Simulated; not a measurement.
TiRh3:
```
TiRh3
1.0
   -1.91287     1.91287     3.77407
    1.91287    -1.91287     3.77407
    1.91287     1.91287    -3.77407
Rh Ti
3 1
Direct
  0.50000   0.50000   0.00000
  0.75000   0.25000   0.50000
  0.25000   0.75000   0.50000
  0.00000   0.00000   0.00000
```

Relaxed with PBEsol. Special points in fractions of this cell's reciprocal vectors: Γ (0.000, 0.000, 0.000); X (0.000, 0.000, 0.500); P (0.250, 0.250, 0.250); N (0.000, 0.500, 0.000); M (0.500, 0.500, -0.500); S (0.314, 0.686, -0.314); S0 (-0.314, 0.314, 0.314); R (-0.128, 0.128, 0.500); G (0.500, 0.500, -0.128).

List the band energies nearest the Fermi level at these points for DFT-PBEsol with spin–orbit coupling with PAW potentials.

In eV from the Fermi level; about four levels below and three above (degenerate sets whole), none deeper than 8.9 eV; points with the same levels are listed once.

| k | below | above |
|---|---|---|
| Γ | -0.82 -0.82 -0.24 -0.24 | 1.20 1.20 1.78 1.78 |
| X | -0.87 -0.87 -0.44 -0.44 | 0.20 0.20 0.83 0.83 |
| P | -0.94 -0.94 -0.55 -0.55 | 0.14 0.14 1.86 1.86 1.86 1.86 |
| N | -1.08 -1.08 -1.03 -1.03 | 0.32 0.32 0.34 0.34 |
| M | -0.18 -0.18 -0.01 -0.01 | 0.44 0.44 1.19 1.19 |
| S | -0.65 -0.65 -0.27 -0.27 | 0.37 0.37 0.86 0.86 |
| R | -0.26 -0.26 -0.19 -0.19 | 0.03 0.03 0.59 0.59 |

Space group I4/mmm. A made-up cell: these elements were put on the sites of a structure type; neither database checked (COD, Materials Project) lists it. COD files the formula under space group No. 221, so this cell is another polymorph or a model. Whether it is the stable phase at ambient conditions was not checked. The PBEsol relaxation kept the symmetry of its start; of distortions, only those at the zone centre were tested. The run is not spin-polarised.

Potentials: the earlier of the program's two PAW sets. The files were generated under PBE; for other functionals the program regenerates the frozen cores, and for LDA and PBEsol the local potential too.
